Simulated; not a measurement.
A plane-wave DFT run (scalar-relativistic PAW potentials unless the input names others): input and command.

```yaml
crystal:
  lattice:
    - [5.6152857583, 0.0, 5.6152857583]
    - [5.6152857583, 5.6152857583, 0.0]
    - [0.0, 5.6152857583, 5.6152857583]
  atoms:
    - { symbol: Na, position: [0.0, 0.0, 0.0], spin: 2.0 }
    - { symbol: Na, position: [0.0, 0.5, 0.0] }
    - { symbol: Rb, position: [0.5, 0.0, 0.0] }
    - { symbol: Na, position: [0.5, 0.5, 0.0] }
    - { symbol: Na, position: [0.0, 0.0, 0.5] }
    - { symbol: Rb, position: [0.0, 0.5, 0.5] }
    - { symbol: Na, position: [0.5, 0.0, 0.5] }
    - { symbol: Na, position: [0.5, 0.5, 0.5] }
basis:
  ecutwfc: 420
kpoints:
  mp_grid: { grid: [6, 6, 6] }
hamiltonian:
  xc: pbe
  dispersion: d3bj
scf:
  occupations: { method: gaussian, width: 0.1 }
  max_iter: 100
output:
  forces: true
  eigenvalues: true
  stress: true
relax:
  adjacent_minimum: "off"
  f_tol: 0.015
  max_steps: 60
  cell: { stress_tol: 0.15 }
```

```bash
dft run input.yaml --threads 1 --pin off --max-ram 2560MiB --backend cpu --events-out ev --progress --plain --runs-dir out
```

**Question.** Will this input run?

**Answer.** The program refuses it, because of a moment without spin polarisation (crystal.atoms[0].spin: not typed → 2.0). Without that key it is accepted.

Abridged log:
```
Error: inconsistent input (magnetization.spin_polarized): false but per-atom `spin:`, `per_species`, `initial_magnetization`, `magnetic_field`, or `spin_locking` is set
```